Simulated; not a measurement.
## A decomposition energy, worked out: Sb4Pt

The calculation used an electronic-structure code, DFT PBE, scalar-relativistic, plane waves, PAW. Settings: cutoff 420 eV, Γ-centred meshes spaced at most about 0.3 Å⁻¹, and about 0.25 Å⁻¹ or finer for metals (2π included), Gaussian smearing. No spin polarisation.

Formation energies are uncorrected and refer to the elements' standard structures at the same level.

Temperature and zero-point effects are left out. These runs have no spin–orbit coupling, which can matter for Pt and Sb.

A trial structure of Sb4Pt (reached from: random cell; relaxed: space group Im-3m (No. 229), a = 6.563 Å) has a formation energy of 0.124 eV/atom. At its composition the lowest mixture among the elements and 5 reference phases computed alike (others may be missing) consists of these:

```tsv
phase	source	ΔE_f (eV/atom)
Sb (solid)	element	-0.002
Sb2Pt (Pa-3)	Materials Project	-0.466
```

The lowest database cell of Sb (-0.002) lies slightly below the reference, hence the non-zero entry.

Question: Write the balanced decomposition and find its energy per atom, per formula unit and per mole of formula units.

Answer: Balancing Sb and Pt gives Sb4Pt → 2 Sb + Sb2Pt. The left side holds 5 atoms, and the products take 2/5 (Sb) and 3/5 (Sb2Pt) of them. The mixture therefore lies at 2/5 × (-0.002) + 3/5 × (-0.466) = -0.280 eV/atom. The reaction energy is -0.280 − (0.124) = -0.404 eV/atom. Times 5 atoms that is -2.020 eV per Sb4Pt, and times 96.485 it is -195 kJ per mole of Sb4Pt. Decomposition is downhill, so the trial structure is unstable against this mixture.
